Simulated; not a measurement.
CoSi in space group P2_13 (No. 198; Co on 4a, Si on 4a) at seven volumes, PBEsol (plane waves, PAW), atoms relaxed at each in a fixed cubic cell. One row is withheld.

```tsv
V (Å³/atom)	P (GPa)
9.595	28.29
9.911	17.24
10.228	?
10.544	-0.01
10.860	-6.65
11.177	-12.21
11.493	-16.78
```

Q: Fit the shown pressures and predict the withheld one.

A: P = (3/2)B₀(x^(7/2) − x^(5/2))[1 + (3/4)(B′ − 4)(x − 1)] with x = (V₀/V)^(2/3). Least squares on the six rows gives V₀ = 10.543 Å³/atom, B₀ = 240 GPa, B′ = 4.79. At V = 10.228, x = 1.0204 and P = 7.83 GPa. The run itself gave 7.89 GPa.

The cell was relaxed with PBEsol under the symmetry of its start; of distortions, only those at the zone centre were tested. The run is not spin-polarised.

Potentials: the later of the program's two PAW sets.
